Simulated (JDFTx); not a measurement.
```json
{
  "surface": "CuSn(0001), Sn outermost, slab composition Cu3Sn4",
  "bulk": "CuSn, P6_3/mmc, lattice of mp-10598 (not re-optimised)",
  "slab": "7 atoms in 7 planes, 1x1, 7.5 Å between the outermost planes",
  "in-plane cell": "4.138 × 4.138 Å, 14.83 Å²",
  "cell_height": "23.5 Å",
  "sampling": "6×6×1 k mesh, Fermi smearing 0.01 Ha, no spin polarisation"
}
```

Whether this polymorph is the ambient one wasn't checked.

Profiles through the double layer of this slab, charged, in SCCS (g09 parameters), water, 2 M NaCl; PBE, GBRV ultrasoft potentials, plane waves to 20/100 Ha, a modified build of JDFTx. z is the height above the outermost atoms, φ the plane-averaged electrostatic potential energy of an electron (zero in the bulk liquid), ρ_b the bound charge of solvent and ions, s the cavity shape function (0 in the solid, 1 in the liquid).

| z (Å) | n (e/Å³) | s | φ (eV) | ρ_b (10⁻³ e/Å³) |
|---|---|---|---|---|
| 0.93 | 0.1071 | 0.00 | -1.528 | 0.00 |
| 1.40 | 0.0360 | 0.00 | -0.750 | 0.01 |
| 1.87 | 0.0119 | 0.00 | -0.163 | 0.38 |
| 2.34 | 0.0038 | 0.10 | -0.008 | 0.75 |
| 2.81 | 0.0013 | 0.73 | 0.006 | 1.00 |
| 3.28 | 0.0004 | 1.00 | 0.005 | 0.47 |
| 3.75 | 0.0001 | 1.00 | 0.004 | 0.16 |
| 4.22 | 0.0000 | 1.00 | 0.003 | 0.06 |
| 4.69 | 0.0000 | 1.00 | 0.003 | 0.02 |
| 5.16 | 0.0000 | 1.00 | 0.002 | 0.01 |
| 5.63 | 0.0000 | 1.00 | 0.002 | 0.00 |
| 6.10 | 0.0000 | 1.00 | 0.001 | 0.00 |
| 6.57 | 0.0000 | 1.00 | 0.001 | 0.00 |
| 7.04 | 0.0000 | 1.00 | 0.001 | 0.00 |
| 7.51 | 0.0000 | 1.00 | 0.001 | 0.00 |

Question: Is the electrode positively or negatively charged, and roughly by how much?

Answer: Negatively: σ = -2.2 μC/cm² per face. The liquid's bound charge is of the opposite sign overall, and far from the surface φ decays with the screening length (2.1 Å).
